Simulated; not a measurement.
Cr$_{2}$O$_{3}$:
```cif
data_Cr4O6
_chemical_formula_sum 'Cr4 O6'
_space_group_name_H-M_alt 'P 1'
_space_group_IT_number 1
_cell_length_a 5.36888
_cell_length_b 5.36888
_cell_length_c 5.36888
_cell_angle_alpha 54.831
_cell_angle_beta 54.831
_cell_angle_gamma 54.831
loop_
_space_group_symop_operation_xyz
  'x, y, z'
loop_
_atom_site_label
_atom_site_type_symbol
_atom_site_fract_x
_atom_site_fract_y
_atom_site_fract_z
_atom_site_occupancy
Cr1 Cr 0.65313 0.65313 0.65313 1
Cr2 Cr 0.34687 0.34687 0.34687 1
Cr3 Cr 0.84687 0.84687 0.84687 1
Cr4 Cr 0.15313 0.15313 0.15313 1
O1 O 0.05744 0.75000 0.44256 1
O2 O 0.94256 0.25000 0.55744 1
O3 O 0.75000 0.44256 0.05744 1
O4 O 0.25000 0.55744 0.94256 1
O5 O 0.44256 0.05744 0.75000 1
O6 O 0.55744 0.94256 0.25000 1
```
The run started spin-polarised and ended antiferromagnetic, with the Cr moments alternating along the threefold axis.

Relaxed with r²SCAN.

**Question.** Which orbitals make up the states near the band edges in r²SCAN in a plane-wave PAW code?

**Answer.** Top 1 eV of the valence band: Cr 3d 76 %, O 2p 20 %. Bottom 1 eV of the conduction band: Cr 3d 84 %, O 2p 10 %. Projections are on Löwdin-orthogonalised atomic valence shells; empty p or d shells of many metals are not among them.

**Question.** Tabulate the density of states.

**Answer.** States/eV per cell of 10 atoms, in 0.25 eV bins, energy from the valence-band maximum.

```csv
E (eV),total,Cr 3d,O 2p,O 2s
-7.11,0.00,0.00,0.00,0.00
-6.86,0.57,0.12,0.41,0.00
-6.61,5.65,1.29,4.01,0.03
-6.36,9.43,2.05,6.77,0.06
-6.11,7.11,1.56,5.14,0.06
-5.86,7.63,1.67,5.65,0.05
-5.61,7.65,1.81,5.58,0.03
-5.36,8.21,1.98,5.97,0.04
-5.11,8.90,2.20,6.42,0.05
-4.86,9.94,2.64,7.05,0.05
-4.61,10.74,3.06,7.50,0.04
-4.36,6.78,1.78,4.86,0.03
-4.11,6.03,1.08,4.74,0.06
-3.86,5.87,1.06,4.62,0.06
-3.61,6.07,1.00,4.89,0.05
-3.36,9.07,1.30,7.52,0.06
-3.11,9.82,1.25,8.31,0.05
-2.86,7.68,1.04,6.47,0.04
-2.61,6.41,0.88,5.40,0.03
-2.36,9.81,1.28,8.36,0.03
-2.11,0.63,0.09,0.53,0.00
-1.86,0.00,0.00,0.00,0.00
-1.61,0.00,0.00,0.00,0.00
-1.36,0.00,0.00,0.00,0.00
-1.11,1.48,1.26,0.19,0.01
-0.86,12.67,10.44,1.96,0.04
-0.61,5.69,4.47,1.09,0.02
-0.36,12.47,9.35,2.71,0.05
-0.11,15.69,11.30,3.77,0.06
0.14,0.00,0.00,0.00,0.00
0.39,0.00,0.00,0.00,0.00
0.64,0.00,0.00,0.00,0.00
0.89,0.00,0.00,0.00,0.00
1.14,0.00,0.00,0.00,0.00
1.39,0.00,0.00,0.00,0.00
1.64,0.00,0.00,0.00,0.00
1.89,0.00,0.00,0.00,0.00
2.14,0.00,0.00,0.00,0.00
2.39,0.00,0.00,0.00,0.00
2.64,5.13,4.07,0.61,0.32
2.89,8.86,7.11,1.10,0.44
3.14,7.38,6.07,0.91,0.25
3.39,12.53,11.03,0.95,0.31
3.64,10.44,9.21,0.82,0.22
3.89,11.76,9.96,1.30,0.24
4.14,11.25,8.92,1.84,0.20
4.39,9.95,7.27,2.18,0.25
4.64,8.77,6.41,1.83,0.29
4.89,9.26,6.67,2.03,0.32
5.14,5.15,3.64,1.20,0.17
5.39,4.60,3.22,1.14,0.11
5.64,4.56,3.15,1.23,0.06
5.89,2.37,1.62,0.68,0.01
6.14,0.00,0.00,0.00,0.00
6.39,0.00,0.00,0.00,0.00
6.64,0.07,0.00,0.00,0.03
6.89,0.14,0.00,0.01,0.05
7.14,0.19,0.00,0.01,0.06
7.39,0.25,0.00,0.02,0.07
```

Space group R-3c (corundum). The cell was relaxed with r²SCAN under the symmetry of its start, as lowered by the spin order. The final state is antiferromagnetic, chosen from 5 collinear starts compared on coarse meshes (ties went to the first, and starts can fall back to one state), not a proven ground state. Textbook magnetic order: antiferromagnetic. Other orbital occupations within this spin state were not tried. No Hubbard U is applied.

Potentials: the later of the program's two PAW sets.
